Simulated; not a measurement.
Crystals of one structure type (zinc blende) and one family of elements, relaxed and computed with an electronic-structure code at the r²SCAN level (PAW).

```json
[
 {"crystal": "CdSe", "gap (eV)": "1.04", "electron conductivity mass (mₑ)": "0.093"},
 {"crystal": "CdTe", "gap (eV)": "1.16", "electron conductivity mass (mₑ)": "0.090"},
 {"crystal": "CdS", "gap (eV)": "1.54", "electron conductivity mass (mₑ)": "0.15"},
 {"crystal": "ZnSe", "gap (eV)": "1.87", "electron conductivity mass (mₑ)": "?"},
 {"crystal": "ZnS", "gap (eV)": "2.70", "electron conductivity mass (mₑ)": "0.19"}
]
```

Q: Fit a straight line to ln m* against ln E_g and predict the withheld value.

A: Least squares on the 4 shown rows: ln m* = 0.81 × ln E_g + (-2.412), with a scatter of 10 %. For ZnSe this gives 0.15. The run itself gave 0.12, outside the scatter. But CdS, which was in the fit, also lies further from the line than the scatter: four points fix such a line only loosely, so this miss doesn't single out ZnSe.

All cells were relaxed under the symmetry of their starts (and spin orders); stability against distortions was not tested throughout. Scalar-relativistic: spin–orbit coupling is off unless named, which matters more the heavier the elements.

Potentials: the later of the program's two PAW sets.
